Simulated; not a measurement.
Rb$_{2}$NaFeF$_{6}$:
```
Rb2NaFeF6
1.0
    0.00000     4.21921     4.21921
    4.21921     0.00000     4.21921
    4.21921     4.21921     0.00000
Rb Na Fe F
2 1 1 6
Direct
  0.75000   0.75000   0.75000
  0.25000   0.25000   0.25000
  0.50000   0.50000   0.50000
  0.00000   0.00000   0.00000
  0.76954   0.23046   0.76954
  0.23046   0.76954   0.23046
  0.76954   0.23046   0.23046
  0.23046   0.76954   0.76954
  0.76954   0.76954   0.23046
  0.23046   0.23046   0.76954
```
The run started spin-polarised and ended ferromagnetic, with 5.0 μB per cell.

Relaxed with r²SCAN. Special points in fractions of this cell's reciprocal vectors: Γ (0.000, 0.000, 0.000); X (0.500, 0.000, 0.500); U (0.625, 0.250, 0.625); K (0.375, 0.375, 0.750); L (0.500, 0.500, 0.500); W (0.500, 0.250, 0.750).

Problem. List the band energies nearest the valence-band maximum at these points for r²SCAN (plane waves, PAW).

Solution. In eV from the valence-band maximum; about four levels below and three above (degenerate sets whole), none deeper than 8.9 eV; points with the same levels are listed once.

```tsv
k	below	above
Γ ↑	-1.66 -1.66 -1.66 0.00 0.00	6.41 8.92 8.92
X ↑	-1.70 -1.70 -1.67 -0.41 0.00	8.88 9.57 9.71
U ↑	-1.74 -1.72 -0.30 -0.04	9.27 9.38 9.71
L ↑	-1.77 -1.77 -0.08 -0.08	8.58 8.75 10.30 10.30
W ↑	-1.77 -1.77 -1.72 -0.29 -0.06	9.58 9.58 9.62
Γ ↓	-1.68 -1.68 -1.68 -1.44 -1.44 -1.44	2.83 2.83 2.83
X ↓	-1.88 -1.88 -1.82 -1.82 -1.46	2.81 2.92 2.92
U ↓	-1.85 -1.76 -1.73 -1.53	2.84 2.90 2.90
L ↓	-1.77 -1.77 -1.64 -1.64 -1.59	2.85 2.87 2.87
W ↓	-1.90 -1.83 -1.60 -1.60	2.86 2.86 2.92
```

Space group Fm-3m. The first step of the workflow began from a Materials Project structure, measured or hypothetical; the Crystallography Open Database files this formula in space group No. 225, but the cells were not matched. Its standing as an ambient phase is unchecked. The r²SCAN relaxation kept the symmetry of its start; its stability against distortions is not shown here. Spin order of the final state: ferromagnetic, chosen from 3 collinear starts compared on coarse meshes (ties went to the first, and starts can fall back to one state), not a proven ground state: the two antiferromagnetic orders came out marginally lower, which counted as a tie. Other orbital occupations within this spin state were not tried. No Hubbard U is applied. Spin–orbit coupling is left out wherever it is not named.

Potentials: the later of the program's two PAW sets.
